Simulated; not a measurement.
ZrSiO4:
```
CELL_PARAMETERS angstrom
     -3.30797     3.30797     2.98854
      3.30797    -3.30797     2.98854
      3.30797     3.30797    -2.98854
ATOMIC_POSITIONS crystal
  Zr 0.00000 0.00000 0.00000
  Zr 0.75000 0.25000 0.50000
  Si 0.50000 0.50000 0.00000
  Si 0.25000 0.75000 0.50000
  O  0.13461 0.31898 0.81563
  O  0.06898 0.75335 0.68437
  O  0.50335 0.31898 0.18437
  O  0.06898 0.38461 0.31563
  O  0.61539 0.93102 0.68437
  O  0.68102 0.86539 0.18437
  O  0.24665 0.93102 0.31563
  O  0.68102 0.49665 0.81563
```

Relaxed with PBEsol. Independent-particle spectrum: no excitons, no local fields, no scissors shift; 0.1 eV broadening; ε₁ of the summed bands alone.

Q: Tabulate the dielectric function from plane-wave PAW PBEsol.

A: 

| E (eV) | ε₁ xx | ε₂ xx | ε₁ zz | ε₂ zz |
|---|---|---|---|---|
| 0.0 | 4.03 | 0.00 | 4.35 | 0.00 |
| 0.4 | 4.04 | 0.00 | 4.36 | 0.00 |
| 0.8 | 4.06 | 0.00 | 4.38 | 0.00 |
| 1.2 | 4.10 | 0.00 | 4.42 | 0.00 |
| 1.6 | 4.15 | 0.00 | 4.48 | 0.00 |
| 2.0 | 4.22 | 0.00 | 4.56 | 0.00 |
| 2.4 | 4.32 | 0.00 | 4.66 | 0.00 |
| 2.8 | 4.45 | 0.00 | 4.79 | 0.00 |
| 3.2 | 4.62 | 0.00 | 4.95 | 0.00 |
| 3.6 | 4.84 | 0.00 | 5.17 | 0.00 |
| 4.0 | 5.17 | 0.00 | 5.47 | 0.00 |
| 4.4 | 5.68 | 0.00 | 5.89 | 0.00 |
| 4.8 | 6.75 | 0.00 | 6.62 | 0.00 |
| 5.2 | 9.59 | 2.79 | 7.90 | 0.86 |
| 5.6 | 5.09 | 4.24 | 7.97 | 2.42 |
| 6.0 | 4.17 | 2.73 | 8.56 | 3.38 |
| 6.4 | 5.13 | 2.83 | 7.06 | 6.10 |
| 6.8 | 5.62 | 3.97 | 5.39 | 4.95 |
| 7.2 | 4.75 | 4.09 | 7.00 | 4.73 |
| 7.6 | 3.20 | 6.18 | 3.86 | 10.12 |
| 8.0 | 2.75 | 3.49 | 0.39 | 7.88 |
| 8.4 | 3.67 | 5.10 | 0.31 | 6.55 |
| 8.8 | 1.95 | 5.65 | 0.46 | 4.02 |
| 9.2 | 0.76 | 4.42 | 0.86 | 4.87 |
| 9.6 | 1.15 | 3.97 | 1.09 | 4.17 |
| 10.0 | 0.69 | 4.03 | 0.31 | 4.54 |
| 10.4 | 0.16 | 3.68 | -0.14 | 3.73 |
| 10.8 | -0.07 | 2.66 | -0.32 | 3.60 |
| 11.2 | 0.67 | 1.70 | -0.43 | 2.57 |
| 11.6 | 1.52 | 2.28 | -0.28 | 2.13 |
| 12.0 | 1.56 | 2.72 | 0.44 | 1.82 |

Q: From ε at 6.9 eV (xx: 5.16 + 4.38i), find n, k, the normal reflectivity and the absorption coefficient.

A: n = 2.44, k = 0.897, R = 23 %, α = 2kE/ħc = 630000 cm⁻¹.

With all bands, ε∞ without local fields is 4.23 (xx = yy), 4.53 (zz). DFPT, with local fields, gives 4.12 (xx = yy), 4.35 (zz).

Space group I4_1/amd. The cell was relaxed with PBEsol under the symmetry of its start. No spin polarisation was allowed. Scalar-relativistic: spin–orbit coupling is off unless named, which matters more the heavier the elements.

Potentials: the later of the program's two PAW sets.
